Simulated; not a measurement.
The elements of this relaxed trial crystal are hidden behind letters.

```
lattice vectors (Å)
   3.3411    0.0000    0.0000
  -1.6705    2.8934    0.0000
   0.0000    0.0000    6.8585
fractional positions
X 0.0000 0.0000 0.5000
Z 0.0000 0.0000 0.0000
Q 0.3333 0.6667 0.7511
Q 0.6667 0.3333 0.2489
```

These are results of DFT PBE, scalar-relativistic, plane waves, PAW, not measurements. Cutoff 420 eV, Γ-centred 18×18×8 mesh (4-atom cell), Gaussian smearing of 0.10 eV, no spin polarisation.

```
Space group                                : P-3m1 (No. 164)
Conventional cell                          : a = 3.341 Å, c = 6.859 Å
Volume per atom                            : 16.58 Å³
Density                                    : 7.35 g/cm³
Energy over the elements                   : −0.54 eV/atom
Gap on the 18×18×8 mesh of the 4-atom cell : 0 eV (a metal)
```

Energies are uncorrected and count from the elements' standard states at the same level.

Q: X is a d-block element of period 4, Z is a d-block element of period 5 and Q is a p-block element of period 4. Which elements are they?

A: X = Ti, Z = Mo, Q = As, so the formula is TiMoAs2. Density times volume gives a mean mass of 7.35 × 16.58/1.6605 = 73.4 u per atom, and this set has 73.4 u. Ti is surrounded by 6 As at 2.59 Å, 6 Ti at 3.34 Å and 2 Mo at 3.43 Å; Mo is surrounded by 6 As at 2.58 Å, 6 Mo at 3.34 Å and 2 Ti at 3.43 Å; around As lie 3 Mo at 2.58 Å and 3 Ti at 2.59 Å. Other sets within the hints have nearly the same mass, so mass alone doesn't settle it; this one was computed.

Symmetry constrained the relaxation, so the result can be a saddle point.

Wall times with 4 atoms in the input, where recorded: PBE single point (2 runs), 3.3 to 12 s each; PBE cell relaxation, 75 s. They ran on one thread of Intel Xeon Platinum 8259CL (Skylake/Cascade Lake). Launch command: `dft run input.yaml --threads 1 --pin off --max-ram 3072MiB --backend cpu --events-out ev --progress --plain --runs-dir out`. This isn't a like-for-like benchmark. The hosts were shared, and the program was a development build.
